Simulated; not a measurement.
Input file for the program:

Input:
```yaml
crystal:
  lattice:
    - [0.0, 2.8503428814, 2.8503428814]
    - [2.8503428814, 0.0, 2.8503428814]
    - [2.8503428814, 2.8503428814, 0.0]
  atoms:
    - { symbol: Zn, position: [0.0, 0.0, 0.0] }
    - { symbol: Se, position: [0.25, 0.25, 0.25] }
kpoints:
  mp_grid: { grid: [6, 6, 6] }
hamiltonian:
  xc: hse06
  pseudopotentials: { paw: { folder: ./paw }, kind: paw }
scf:
  occupations: { method: fixed }
checkpoint: { read: static.run }
output: { bader: true, populations: true }
```

Output (shortened):

```
WARN checkpoint.read: basis.xc_grid differs: saved 2, current 1 (points along each axis for each point of the dense box …
WARN checkpoint.read: where the exact-exchange loop starts from the saved orbitals it accepts no state on its first cycle, because this run solves another …
Pseudopotential: Zn, paw, valence charge 12
Pseudopotential: Se, paw, valence charge 16
Functional definition: HSE06
davidson cushion auto → on  (no smearing: the cushion is to keep the highest requested band from converging to the state above it …
Crystal: 2 atoms, lattice volume = 46.315 Å³
Basis set: ecut = 420 eV, 893 PW (Γ)
Bands: 18, of which v1, the nominal top of the filled ones, is band 14 counted from 1 (13 counted from 0)
Symmetry: 24 space group operations
Space group: F-43m (ITA 216), of the structure as read, at distance tolerance 3.6e-5 Å
k-points: 16 of 216 (time reversal used)
Exchange kernel: α = 0.2500, screened, ω = 0.2079 Å⁻¹, Wigner–Seitz truncation, v(0) = 1046.6659 eV·Å³, q-mesh 6×6×6, nearest image of the exchange supercell L …
Frozen-core exchange: fock
iter 1 solved again at ethr=5.09e-10 eV; its pass at ethr=1.00e-1 eV (dr2=1.42e-7 eV) is discarded
SCF iter   1: F=—  HF=-8791.192546 eV  |F-HF|=—  |Δ(HF+E_count)|=         —  Δρ=2.59e-5  dr2=3.48e-7  ethr=5.09e-10  ⟨swp⟩=4.3  Hψ=1479  notcnv=0
preconditioner: auto → none
SCF iter   2: F=-8791.192546 eV  HF=-8791.192546 eV  |F-HF|=5.31e-8  |Δ(HF+E_count)|=   1.08e-7  Δρ=1.19e-5  dr2=6.23e-8  ethr=5.09e-10  ⟨swp⟩=4.0  Hψ=920  notcnv=0
SCF 1 converged in 2 iterations: F = -8791.192546 eV  dr2 = 6.23e-8
hybrid outer 1: dexx = +3.222e-8 eV, tail = 1.34e-6 eV
Crystal: 2 atoms, lattice volume = 46.315 Å³
Exchange kernel: α = 0.2500, screened, ω = 0.2079 Å⁻¹, Wigner–Seitz truncation, v(0) = 1046.6659 eV·Å³, q-mesh 6×6×6, nearest image of the exchange supercell L …
Frozen-core exchange: fock
SCF iter   1: F=—  HF=-8791.192557 eV  |F-HF|=—  |Δ(HF+E_count)|=         —  Δρ=3.37e-5  dr2=4.09e-7  ethr=2.39e-8  ⟨swp⟩=2.0  Hψ=640  notcnv=0
preconditioner: auto → none
SCF iter   2: F=-8791.192557 eV  HF=-8791.192557 eV  |F-HF|=1.05e-7  |Δ(HF+E_count)|=   1.48e-7  Δρ=1.55e-5  dr2=6.14e-8  ethr=1.45e-9  ⟨swp⟩=3.1  Hψ=832  notcnv=0
SCF 2 converged in 2 iterations: F = -8791.192557 eV  dr2 = 6.14e-8
hybrid outer 2: dexx = +3.018e-8 eV, tail = 2.35e-7 eV, Δε = 1.31e-3 eV (about 1.72e-3 eV left of the loop's levels)
hybrid SCF converged: 2 outer / 4 inner (+0 warm-up), last move |dexx| = 3.02e-8 eV, tail = 2.35e-7 eV
Stability not checked (fock_operator)
Free energy (F): -8791.192557 eV
Frozen-core exchange: fock
Harris-Foulkes:  -8791.192557 eV  (|F-HF|=1.05e-7)
Internal energy: -8791.192557 eV  (E = F + TS)
E sigma→0 (E₀):  -8791.192557 eV
Fermi energy:    5.669204 eV
--- Per-component energies (eV) ---
  E_band       = -466.990574
  E_kinetic    = 256.250484
  E_local      = -4877.404220  (includes V_loc(G=0)·N_el)
  E_nonlocal   = 471.443485
  E_hartree    = 2258.797233
  E_xc         = -131.386890
  E_vxc        = -113.186323  (∫ρ·V_xc dr)
  E_exx        = -110.129711  (= α·E_x^exact, valence–valence)
  E_paw        = -3953.181045  (= ΣΔE_a)
  E_vpaw       = -501.438159  (= ΣTr[D̂ρ^β])
  E_aug_tail   = -0.000611  (compensation charges beyond the density's cutoff)
  E_ewald      = -2705.150979
  E_core_change = -0.430302  (= ΣΔE_core)
  E_smearing   =  0.000000  (= −TS)
  E_closure    =  0.000000  (closes the sum)
  Σ components = -8791.192557   (vs F -8791.192557, Δ=0.00e0)
  [band-id]    e_kinetic+e_local+e_nonlocal+2·e_hartree+e_vxc+2·e_exx+e_vpaw+e_augmentation_tail = -467.000302   (vs E_band -466.990574, Δ=-9.73e-3)
--- Band table (eV; the first three rows and the last of 16) ---
  k-point 0: bands = ["-44.7029", "-44.7029", "-44.7029", "-44.6981", "-44.6981", "-8.5806", "-2.5303", "-2.5303", "-2.5303", "-2.2189", "-2.2189", "5.6692", "5.6692", "5.6692", "8.0032", "12.6171"]
  k-point 1: bands = ["-44.7029", "-44.7029", "-44.7029", "-44.6981", "-44.6981", "-8.3940", "-2.5075", "-2.5075", "-2.4892", "-2.2206", "-2.2206", "3.7498", "5.4136", "5.4136", "9.2525", "12.6405"]
  k-point 2: bands = ["-44.7029", "-44.7028", "-44.7028", "-44.6981", "-44.6981", "-7.9788", "-2.4688", "-2.4688", "-2.2935", "-2.2149", "-2.2149", "1.3834", "4.9748", "4.9748", "9.4279", "13.2862"]
  k-point 15: bands = ["-44.7030", "-44.7028", "-44.7027", "-44.6981", "-44.6980", "-7.4617", "-2.3997", "-2.3595", "-2.2816", "-2.2049", "-1.9162", "0.7739", "2.9157", "3.0775", "11.0796", "11.6077"]
  guard bands above this table: 2 of the run's 18 bands. The solve was not asked for them (output.publish_guard_bands: true or output.eigenvalues …
--- Löwdin populations: 2 sites ---
  site symbol       q [e]
     0     Zn     10.7008
     1     Se     17.1187
  spilling = 0.006446 (of n_electrons = 28.000000)
--- Bader charges: 2 sites ---
  site symbol  charge [e]  shift [e]
     0     Zn      0.8550     0.0010
     1     Se     -0.8550     0.0010
  shift: an alarm, by how much a part of what the PAW files miss would move the charge. Where it is large, compare
  with a run on PAW files of another source; a small one proves nothing
  estimated error of the sums over rays = 3.0e-4 e
```

Cost: around 30 core-seconds (rough) on shared cores.

Symmetry was held in the HSE06 relaxation. Spin–orbit coupling is left out wherever it is not named.

Potentials: the earlier of the program's two PAW sets. The files were generated under PBE; for other functionals the program regenerates the frozen cores, and for LDA and PBEsol the local potential too.

The program is a plane-wave DFT code.
